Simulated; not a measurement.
## BaFeO₃: computed properties

All numbers below come from an electronic-structure code, DFT PBE, scalar-relativistic, plane waves, PAW.

Cutoff 420 eV; k points 8×8×12 on the computed 5-atom cell (Γ-centred); Gaussian smearing, width 0.10 eV; collinear spin from starting moments 0.0 2.6 -0.2 -0.5 -0.5 μB.

The structure is relaxed at this level of theory with its symmetry kept, and needn't be the ground state of this composition.

```
CELL_PARAMETERS angstrom
4.73362 0.00000 0.00000
0.00000 4.73362 0.00000
0.00000 0.00000 3.44843
ATOMIC_POSITIONS crystal
Ba 0.50000 0.50000 0.50000
Fe 0.00000 0.00000 0.50000
O 0.00000 0.00000 0.00000
O 0.00000 0.50000 0.00000
O 0.50000 0.00000 0.00000
```

Question: Formation energy from the elements' standard states (uncorrected)?

Answer: -0.683 eV/atom.

Question: Kohn–Sham band gap?

Answer: none (metal).

Question: Density of states at the Fermi level?

Answer: 1.3 states/eV per cell.

Question: Orbital (Löwdin) character within 0.5 eV of the Fermi level?

Answer: Fe 3d 54 %, O 2p 40 %.

Question: Bader charge by site (e)?

Answer: Ba (1 in the cell) 1.47, Fe (1 in the cell) 1.20, O (1 in the cell) -0.83, O (2 in the cell) -0.92.

Question: Total moment?

Answer: 1.98 μB per cell.

Question: Moment by site (μB)?

Answer: Fe2 2.40, O3 -0.14, O4 -0.46, O5 -0.46.

Spin-orbit coupling is left out, which matters for the bands of heavy elements.

Only this magnetic start was tried.

Another cell of BaFeO3 relaxed alike, in Pm-3m, lies 1.23 eV/atom lower, so this cell isn't the stable form at this level.

The cell was found from a structure generator's guess, not taken from experiment. Löwdin shares on free-atom orbitals overweight diffuse shells.

Timing: 3 of the runs behind this (inputs of 5 atoms) needed 53 s to 4 min of wall time each, on one thread of Intel Xeon at 2.7 GHz. Launch command: `dft run input.yaml --threads 1 --pin off --max-ram 2560MiB --backend cpu --events-out ev --progress --plain --runs-dir out`. The hosts were shared with other jobs. The program was a development build.
